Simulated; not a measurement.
Si in space group Cmcm (No. 63; Si on 8f, Si on 8f, Si on 8f) under volume change, DFT-PBEsol with PAW potentials, shape and atoms relaxed at each volume.

| V (Å³/atom) | E − E(relaxed) (meV/atom) | P (GPa) | gap on the k-mesh (eV) |
|---|---|---|---|
| 19.622 | 51.6 | 9.22 | 0.21 |
| 20.269 | 21.7 | 5.68 | 0.27 |
| 20.916 | 5.2 | 2.62 | 0.34 |
| 21.563 | 0.0 | 0.00 | 0.39 |
| 22.210 | 4.6 | -2.24 | 0.45 |
| 22.857 | 17.7 | -4.16 | 0.50 |
| 23.504 | 37.8 | -5.78 | 0.55 |

What does a third-order Birch–Murnaghan fit give for V₀, B₀ and B′?

V₀ = 21.56 Å³/atom, B₀ = 80.4 GPa, B′ = 4.2.

How does the gap respond to pressure near equilibrium?

dE_g/d ln V ≈ 1.9 eV, so dE_g/dP = −(dE_g/d ln V)/B₀ ≈ -23 meV/GPa (for the gap sampled on this mesh).

The first step of the workflow began from a Materials Project structure, measured or hypothetical; the Crystallography Open Database copy checked does not list it. It is not the phase usual at ambient conditions (space group No. 227). The cell was relaxed with PBEsol under the symmetry of its start; its stability against distortions is not shown here.

Potentials: the later of the program's two PAW sets.
